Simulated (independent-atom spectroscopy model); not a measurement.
**Ion backscattering of BiPd₆Pb**

Material: BiPd₆Pb, density 12.783 g/cm³ (from a DFT-relaxed cell). Simulated ion backscattering from a thin film (Rutherford cross sections with L'Ecuyer screening, mean atomic weights, no energy loss or resonances); ideal resolution, and atoms about as light as the ion give no peak.

Input settings:

```yaml
task: "rbs"
elements: ["Bi", "Pd", "Pb"]
counts: [1, 6, 1]
density: 12.783   # g/cm^3
ion: "Li"
ion_energy: 2.0   # MeV
scattering_angle: 165   # deg
```

Conditions: 2 MeV ⁷Li ions, scattering angle 165°.

```
energy (keV)  assignment  relative intensity  kinematic factor  cross section (b/sr)
        1543          Pd               100.0            0.7714                  6.25
        1751          Pb                52.5            0.8753                  19.7
        1753          Bi                53.8            0.8763                  20.2
```

Problem. How do the shares of the listed intensity compare with the atomic fractions?

Solution. Pd: 48.5 % of the intensity, 75.0 % of the atoms; Bi: 26.1 % of the intensity, 12.5 % of the atoms; Pb: 25.5 % of the intensity, 12.5 % of the atoms. The Rutherford cross section grows roughly as Z².
